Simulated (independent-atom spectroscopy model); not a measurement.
Calculated: angle-resolved photoelectron peak ratio of a uniform film on a substrate, with effective attenuation lengths from TPP-2M inelastic mean free paths (nominal band gaps) corrected for elastic scattering by the single-scattering albedo, Dirac-Hartree-Slater cross sections, magic-angle geometry in the dipole approximation. Angles are from the surface normal. Film BaTiO₃ (5.69 g/cm³) on InP (4.81 g/cm³), photon energy 1486.7 eV, peaks Ba 3d5/2 (film) and In 3d5/2 (substrate).

Attenuation lengths: 1.21 nm for the film peak in the film, 1.67 nm for the substrate peak in the film and 1.98 nm in the substrate.

Question: The model is R = R∞·[1 − exp(−d/(L_f cos θ))]/exp(−d/(L_s cos θ)), with L_f and L_s the lengths of the film and substrate peaks in the film, and R∞ = 0.8756 the ratio of the two bulk signals. How thick is the film?

```csv
emission angle (°),film/substrate ratio
0,0.886
10,0.903
20,0.958
30,1.06
40,1.25
45,1.39
50,1.59
55,1.87
```

Answer: d = 0.99 nm. At normal emission 1 − exp(−d/L_f) = 0.559 and exp(−d/L_s) = 0.552, which gives R ≈ 0.886.
